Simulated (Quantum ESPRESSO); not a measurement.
# Li$_{6}$MgBr$_{8}$ (Fm-3m) under strain

```
CELL_PARAMETERS angstrom
      0.00000     5.45922     5.45922
      5.45922     0.00000     5.45922
      5.45922     5.45922     0.00000
ATOMIC_POSITIONS crystal
  Li 0.00000 0.50000 0.00000
  Li 0.50000 0.00000 0.00000
  Li 0.50000 0.00000 0.50000
  Li 0.00000 0.50000 0.50000
  Li 0.00000 0.00000 0.50000
  Li 0.50000 0.50000 0.00000
  Mg 0.00000 0.00000 0.00000
  Br 0.25000 0.25000 0.25000
  Br 0.75000 0.75000 0.75000
  Br 0.24447 0.75553 0.24447
  Br 0.75553 0.24447 0.75553
  Br 0.24447 0.75553 0.75553
  Br 0.75553 0.24447 0.24447
  Br 0.24447 0.24447 0.75553
  Br 0.75553 0.75553 0.24447
```
The cell comes from the Materials Project (a computed structure). It is Li6MgBr8 in Fm-3m; whether this form has been observed was not checked. Stability against distortions was not tested.

Isotropic strain: all lattice vectors are scaled together, so the volume changes by about three times as much; fractional positions kept.

Method: field gradients by a PBE PAW density (pw.x of a modified build of Quantum ESPRESSO, JTH datasets) with the all-electron reconstruction of Petrilli and co-workers, 20 Ha, k-mesh 4×4×4 through Γ. Values are those of the named site's first atom. Cores are frozen. Against all-electron runs on small test molecules, this scheme's |Vzz| missed by +6 % on Li, −5 % on Br. Mg had no test against all-electron runs.

| lattice scale factor | Vzz Br2 (a.u.) |
|---|---|
| 0.98 | 0.069 |
| 1 | 0.128 |
| 1.02 | 0.183 |
